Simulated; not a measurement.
Problem. Each is relaxed and computed with LDA (plane waves, PAW). Which is the only one with a gap?
A. SnF4, I4/mmm (Sn on 2a, F on 4e, F on 4c)
B. Ba2As, I4/mmm (Ba on 4c, Ba on 4e, As on 4e)
C. YSi2Pt2, I4/mmm (Y on 2a, Si on 4e, Pt on 4d)
D. SnSb, rock salt

Solution. A, SnF4, I4/mmm (Sn on 2a, F on 4e, F on 4c). SnF4: gap 3.34 eV (indirect); SnSb: metal; YSi2Pt2: metal; Ba2As: metal. Standing as an ambient phase not checked: SnF4, I4/mmm (Sn on 2a, F on 4e, F on 4c); SnSb, rock salt; YSi2Pt2, I4/mmm (Y on 2a, Si on 4e, Pt on 4d); Ba2As, I4/mmm (Ba on 4c, Ba on 4e, As on 4e). Weakly bound layers, chains or molecules computed without a dispersion correction, so cells and soft constants are ill determined: SnF4, I4/mmm (Sn on 2a, F on 4e, F on 4c). All cells were relaxed under the symmetry of their starts (and spin orders); stability against distortions was not tested throughout. Rows with no word on spin ran without spin polarisation. Spin–orbit coupling is left out wherever it is not named.

Potentials: the later of the program's two PAW sets.
